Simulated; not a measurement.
A run. Input:

Input:
```yaml
crystal:
  lattice:
    - [-3.5974732925, 3.5974732925, 2.097506923]
    - [3.5974732925, -3.5974732925, 2.097506923]
    - [3.5974732925, 3.5974732925, -2.097506923]
  atoms:
    - { symbol: Be, position: [0.3506904248, 0.0, 0.3506904248] }
    - { symbol: Be, position: [0.6493095752, 0.0, 0.6493095752] }
    - { symbol: Be, position: [0.5, 0.5, 0.5] }
    - { symbol: Be, position: [0.0, 0.5, 0.0] }
    - { symbol: Be, position: [0.0, 0.6493095752, 0.6493095752] }
    - { symbol: Be, position: [0.0, 0.3506904248, 0.3506904248] }
    - { symbol: Be, position: [0.2896648442, 0.5, 0.7896648442] }
    - { symbol: Be, position: [0.7103351558, 0.5, 0.2103351558] }
    - { symbol: Be, position: [0.5, 0.0, 0.0] }
    - { symbol: Be, position: [0.0, 0.0, 0.5] }
    - { symbol: Be, position: [0.5, 0.2896648442, 0.7896648442] }
    - { symbol: Be, position: [0.5, 0.7103351558, 0.2103351558] }
    - { symbol: W, position: [0.0, 0.0, 0.0] }
kpoints:
  mp_grid: { grid: [11, 11, 11] }
hamiltonian:
  xc: r2scan
  pseudopotentials: { kind: paw }
scf:
  occupations: { method: gaussian, width: 0.1 }
checkpoint: { read: metal.run }
output: { write_density: true, elf: true, volumetric_format: npy }
basis: { fft_grid_basis: typed }
```

Output (shortened):

```
Pseudopotentials: kind: paw
Pseudopotential: Be, paw, valence charge 2
Pseudopotential: W, paw, valence charge 14
Functional definition: r2SCAN
Crystal: 13 atoms, lattice volume = 108.582 Å³
Basis set: ecut = 500 eV, 2763 PW (Γ), exchange–correlation on 180×180×180 points (64 copies of the dense FFT grid, shifted against one another)
Bands: 45, of which v1, the nominal top of the filled ones, is band 19 counted from 1 (18 counted from 0)
Symmetry: 16 space group operations
Space group: I4/mmm (ITA 139), of the structure as read, at distance tolerance 4.8e-5 Å
k-points: 126 of 1331
PAW frozen core: Be, regenerated for the run's functional
PAW frozen core: W, regenerated for the run's functional
Initial density: read from a saved state, or passed on in memory by an earlier SCF of this step, an earlier step, the calling program or the single point that …
Stability of the state it starts from, as read at its close in the unpolarized treatment …
Initial wavefunctions: pseudopotential atomic-orbital guess
Eigensolver: davidson
Functional: x = r2scan, c = r2scan; τ floored in thin density (d = 2e-4 eV/Å³)
iter 1 solved again at ethr=1.39e-6 eV; its pass at ethr=3.10e-3 eV (dr2=5.29e-4 eV) is discarded
SCF iter   1: F=—  HF=-11518.713916 eV  |F-HF|=—  |Δ(HF+E_count)|=         —  Δρ=3.61e-7  dr2=3.81e-10  dr2_τ=3.61e-11  ethr=1.39e-6  ⟨swp⟩=3.3  Hψ=44069  notcnv=0
all-band conjugate gradients solve this SCF's bands
preconditioner: auto → Kerker (q_TF=auto, 2.290 Å⁻¹)
SCF iter   2: F=—  HF=-11518.713912 eV  |F-HF|=—  |Δ(HF+E_count)|=   4.53e-6  Δρ=2.63e-7  dr2=1.67e-10  dr2_τ=5.19e-11  ethr=1.00e-12  ⟨swp⟩=9.5  Hψ=27571  notcnv=0
SCF iter   3: F=-11518.713912 eV  HF=-11518.713912 eV  |F-HF|=7.28e-12  |Δ(HF+E_count)|=  1.46e-11  Δρ=1.38e-7  dr2=2.39e-11  dr2_τ=2.48e-12  ethr=1.00e-12  ⟨swp⟩=1.0  Hψ=11921  notcnv=0
SCF 1 converged in 3 iterations: F = -11518.713912 eV  dr2 = 2.39e-11
SCF converged after 3 iterations
Free energy (F): -11518.713912 eV
Harris-Foulkes:  -11518.713912 eV  (|F-HF|=7.28e-12)
Internal energy: -11518.707338 eV  (E = F + TS)
E sigma→0 (E₀):  -11518.710625 eV
Entropy (-TS):   -0.006574 eV (-0.506 meV/atom)
Fermi energy:    10.127779 eV
--- Per-component energies (eV) ---
  E_band       = -149.056158
  E_kinetic    = 704.582350
  E_local      = -1310.551184  (includes V_loc(G=0)·N_el)
  E_nonlocal   = 53.703800
  E_hartree    = 529.665646
  E_xc         = -478.432914
  E_vxc        = -530.091401  (∫ρ·V_xc dr)
  E_paw        = -9324.810811  (= ΣΔE_a)
  E_vpaw       = -150.178789  (= ΣTr[D̂ρ^β])
  E_aug_tail   = -0.000051  (compensation charges beyond the density's cutoff)
  E_vtau       = 24.147683  (kinetic-family band-sum trace: ∫τ·v_τ [+ j·A + Jᵃ·Aᵃ] dr)
  E_ewald      = -1692.131900
  E_core_change = -0.732273  (= ΣΔE_core)
  E_smearing   = -0.006574  (= −TS)
  E_closure    = 0.000000  (closes the sum)
  Σ components = -11518.713912   (vs F -11518.713912, Δ=0.00e0)
  [band-id]    e_kinetic+e_local+e_nonlocal+2·e_hartree+e_vxc+e_vpaw+e_augmentation_tail+e_vtau = -149.056300   (vs E_band -149.056158, Δ=-1.42e-4)
--- Band table (eV; the first three rows and the last of 126) ---
  k-point 0: bands = ["-65.7183", "-29.4111", "-29.4111", "-29.1926", "-1.6196", "2.2127", "3.3381", "3.3381", "3.3852", "6.1762", "6.1762", "6.3859", "6.4709", "6.4709", "6.6351", "6.7584", "6.9675", "6.9675", "8.1155", "9.6282", "11.0862", "12.7724", "12.9071", "12.9071", "15.9194", "16.0632", "16.4244", "16.4597", "16.6523", "16.7287", "17.3218", "17.3218", "18.1663", "19.5081", "19.6107", "19.6107", "21.1378", "21.4950", "21.4986", "21.4986", "21.7652", "22.7363", "22.7363", "22.9618", "22.9618"]
  k-point 1: bands = ["-65.7183", "-29.4111", "-29.4111", "-29.1926", "-1.5775", "2.0186", "2.9494", "3.3543", "4.0393", "5.8747", "5.9445", "6.0142", "6.4929", "6.6810", "6.8141", "6.9200", "6.9951", "7.3066", "8.0613", "9.6775", "11.1276", "12.7676", "12.9679", "13.0019", "15.4602", "15.8254", "16.3839", "16.4487", "16.5892", "16.6032", "17.4260", "17.6146", "18.1704", "19.3834", "19.5867", "19.7086", "20.7362", "21.2729", "21.5157", "21.6074", "21.7395", "22.4906", "22.8878", "23.1105", "23.3050"]
  k-point 2: bands = ["-65.7183", "-29.4111", "-29.4111", "-29.1926", "-1.4516", "1.5057", "2.9197", "3.4016", "4.7466", "5.5236", "5.5438", "5.6829", "6.4504", "6.5585", "6.6447", "7.4822", "7.5393", "7.8231", "7.9132", "9.8206", "11.1451", "12.3717", "13.2680", "13.5565", "14.6682", "15.3334", "16.2297", "16.2974", "16.4081", "16.4312", "17.4194", "17.9430", "18.2396", "19.2897", "19.6053", "19.6584", "19.9892", "20.9646", "21.5617", "21.7223", "21.8543", "22.0836", "22.8025", "22.9660", "23.9023"]
  k-point 125: bands = ["-65.7183", "-29.4110", "-29.4110", "-29.1925", "0.3756", "0.8044", "0.8588", "1.3262", "4.9314", "5.2175", "6.1219", "6.5125", "6.6863", "6.7234", "7.4435", "7.5360", "7.5641", "10.7047", "10.8528", "11.6735", "12.0812", "12.6087", "12.8567", "12.9150", "13.3405", "13.6689", "14.1268", "14.1683", "14.4210", "14.4322", "15.3085", "16.8905", "17.5899", "17.6026", "18.0296", "18.0658", "20.9317", "22.0795", "22.3333", "22.5542", "22.7399", "23.8443", "24.7215", "24.8389", "25.1285"]
  band table: 45 of 45 bands, residual norms ≤ 1.0e-3 eV
```

Cost: about 60 core-seconds (a rough figure) on shared cores.

The first step of the workflow began from a Materials Project structure, measured or hypothetical; the Crystallography Open Database copy checked does not list it. Whether it is the stable phase at ambient conditions was not checked. The cell was relaxed with r²SCAN under the symmetry of its start; its stability against distortions is not shown here. No spin polarisation was allowed. Axis ratios of metals converge slowly with the k-mesh, so a and c are less sure than the volume. Spin–orbit coupling is left out wherever it is not named.

Potentials: the later of the program's two PAW sets.

The program is a plane-wave DFT code.
